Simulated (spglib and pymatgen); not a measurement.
# HfGeSe: one structure

Here is the system:

```
CELL_PARAMETERS angstrom
      3.70034     0.00000     0.00000
      0.00000     3.70034     0.00000
      0.00000     0.00000     8.21282
ATOMIC_POSITIONS crystal
  Hf 0.00000 0.50000 0.73972
  Hf 0.50000 0.00000 0.26028
  Ge 0.00000 0.00000 0.00000
  Ge 0.50000 0.50000 0.00000
  Se 0.50000 0.00000 0.62159
  Se 0.00000 0.50000 0.37841
```

Reduce this cell to its standard setting and name the space group.

Tetragonal, point group 4/mmm, Pearson symbol tP6; the primitive cell holds 6 atoms. Sites, in one of the equivalent choices of origin:

Space group P4/nmm, origin choice 1 (No. 129); a = 3.700 Å, b = 3.700 Å, c = 8.213 Å, α = 90.00°, β = 90.00°, γ = 90.00°

```tsv
atom	site	symmetry	x	y	z
Hf	2c	4mm	0.5000	0.0000	0.2603
Ge	2a	-4m2	0.0000	0.0000	0.0000
Se	2c	4mm	0.0000	0.5000	0.3784
```

Coordinates from mp-7917 of the Materials Project (computed, not measured). Analysis: spglib and pymatgen, 0.01 Å.
